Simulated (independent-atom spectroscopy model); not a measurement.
# Rb₂NiO₂: electron backscattering and penetration

Material: Rb₂NiO₂, density 3.809 g/cm³ (from a cell in the Crystallography Open Database). Monte Carlo simulation with 6000 electron tracks, free-atom Dirac elastic cross sections and the Joy-Luo stopping power; no straggling, secondaries or channelling.

Beam tilt 0° from the normal.

| beam (keV) | backscatter coefficient | mean exit energy / beam energy | depth holding 99 % of tracks (nm) | median deposition depth (nm) | radius holding 90 % of exits (nm) |
| --- | --- | --- | --- | --- | --- |
| 5 | 0.31 | 0.68 | 260 | 81 | 140 |
| 25 | 0.31 | 0.69 | 3500 | 1100 | 2000 |
| 30 | 0.30 | 0.69 | 4800 | 1500 | 2800 |

Run: 2.1 s of CPU time on 1 thread of Intel(R) Xeon(R) Processor @ 2.60GHz (shared host), peak memory 0.87 GiB.
